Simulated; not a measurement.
Nb3Au (A15, Cr3Si type)

```
CELL_PARAMETERS angstrom
      5.23550     0.00000     0.00000
      0.00000     5.23550     0.00000
      0.00000     0.00000     5.23550
ATOMIC_POSITIONS crystal
  Nb 0.50000 0.25000 0.00000
  Nb 0.50000 0.75000 0.00000
  Nb 0.25000 0.00000 0.50000
  Nb 0.75000 0.00000 0.50000
  Nb 0.00000 0.50000 0.25000
  Nb 0.00000 0.50000 0.75000
  Au 0.50000 0.50000 0.50000
  Au 0.00000 0.00000 0.00000
```

The slice is a {100} plane (indices of the conventional cell) through the point (0.500, 0.750, 0.000) (fractional), spanned by u = [100] and v = [010] in vectors of this cell: u (5.24 Å) and v (5.24 Å, at 90° to u). It covers one period; positions are fractions (u, v).

Computed with PBE (plane waves to 420 eV, PAW, scalar-relativistic). k mesh 9×9×9. These are valence fields of a PAW run, semicore shells included where kept as valence: close to a nucleus they are smooth pseudo fields. Nb3Au is run without spin polarisation. Nb3Au was relaxed with its symmetry unable to fall. Spin-orbit coupling is left out, though Au is heavy.

Three fields on this plane, each scaled to ten steps between its own extremes (0 low, 9 high; the total valence density on a logarithmic scale, the potential cut 8 eV below its top; x marks points blanked near nuclei; v = 0 in the bottom row):

Map A
```
|xxxxx058998878899850xxxx|
|xxxxx168998777899861xxxx|
|xxxx04799765556799740xxx|
|xxx0378986432346898730xx|
|000368997531113579986300|
|013579997531013579997531|
|000368997531113579986300|
|xxx0378986432346898730xx|
|xxxx04799765556799740xxx|
|xxxxx168998777899861xxxx|
|xxxxx058998878899850xxxx|
|xxxxx058998666899850xxxx|
|xxxxx057864101468750xxxx|
|xxxxx05750xxxxx05750xxxx|
|xxxx03650xxxxxxx05630xxx|
|xxx02563xxxxxxxxx36520xx|
|00035761xxxxxxxxx1675300|
|01257760xxxxxxxxx0677521|
|00035761xxxxxxxxx1675300|
|xxx02563xxxxxxxxx36520xx|
|xxxx03650xxxxxxx05630xxx|
|xxxxx05750xxxxx05750xxxx|
|xxxxx057864101468750xxxx|
|xxxxx058998666899850xxxx|
```

Map B
```
|xxxxx510001222100015xxxx|
|xxxxx300001121100003xxxx|
|xxxx62000122322100026xxx|
|xxx7310012345432100137xx|
|997421112356665321112479|
|765321112356765321112356|
|997421112356665321112479|
|xxx7310012345432100137xx|
|xxxx62000122322100026xxx|
|xxxxx300001121100003xxxx|
|xxxxx510001222100015xxxx|
|xxxxx610123444321016xxxx|
|xxxxx511357999753115xxxx|
|xxxxx42369xxxxx96324xxxx|
|xxxx63359xxxxxxx95336xxx|
|xxx73237xxxxxxxxx73237xx|
|98642249xxxxxxxxx9422468|
|76532249xxxxxxxxx9422356|
|98642249xxxxxxxxx9422468|
|xxx73237xxxxxxxxx73237xx|
|xxxx63359xxxxxxx95336xxx|
|xxxxx42369xxxxx96324xxxx|
|xxxxx511357999753115xxxx|
|xxxxx610123444321016xxxx|
```

Map C
```
|xxxxx003554444455300xxxx|
|xxxxx014554333455410xxxx|
|xxxx11466432223466411xxx|
|xxx2146764322234676412xx|
|433347986433333468974333|
|334569996543334569996543|
|433347986433333468974333|
|xxx2146764322234676412xx|
|xxxx11466432223466411xxx|
|xxxxx014554333455410xxxx|
|xxxxx003554444455300xxxx|
|xxxxx003444444444300xxxx|
|xxxxx003433333334300xxxx|
|xxxxx01433xxxxx33410xxxx|
|xxxx00343xxxxxxx34300xxx|
|xxx10243xxxxxxxxx34201xx|
|43212343xxxxxxxxx3432123|
|33223443xxxxxxxxx3443223|
|43212343xxxxxxxxx3432123|
|xxx10243xxxxxxxxx34201xx|
|xxxx00343xxxxxxx34300xxx|
|xxxxx01433xxxxx33410xxxx|
|xxxxx003433333334300xxxx|
|xxxxx003444444444300xxxx|
```

Problem. Assign the maps to these fields: electron localisation function (ELF); valence electron density; electrostatic potential energy of an electron, from the cell's mean.

Solution. A is the electrostatic potential energy of an electron, from the cell's mean; B is the valence electron density; C is the electron localisation function (ELF).
